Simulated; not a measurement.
PbS (zinc blende, F-43m) at seven volumes, PBEsol (plane waves, PAW), scaled uniformly. One row is withheld.

| V (Å³/atom) | P (GPa) |
|---|---|
| 31.865 | 4.46 |
| 32.915 | 2.74 |
| 33.966 | 1.26 |
| 35.016 | 0.00 |
| 36.067 | -1.08 |
| 37.117 | -2.01 |
| 38.168 | ? |

**Question.** Fit the shown pressures and predict the withheld one.

**Answer.** P = (3/2)B₀(x^(7/2) − x^(5/2))[1 + (3/4)(B′ − 4)(x − 1)] with x = (V₀/V)^(2/3). Least squares on the six rows gives V₀ = 35.017 Å³/atom, B₀ = 38.9 GPa, B′ = 4.13. At V = 38.168, x = 0.9442 and P = -2.81 GPa. The run itself gave -2.80 GPa.

The start of the workflow was typed in or built on a structure type; neither database checked (COD, Materials Project) lists it. It is not the phase usual at ambient conditions (space group No. 225). Symmetry was held in the PBEsol relaxation. At this level the phase is mechanically unstable. Spin–orbit coupling is left out wherever it is not named.

Potentials: the earlier of the program's two PAW sets. The files were generated under PBE; for other functionals the program regenerates the frozen cores, and for LDA and PBEsol the local potential too.
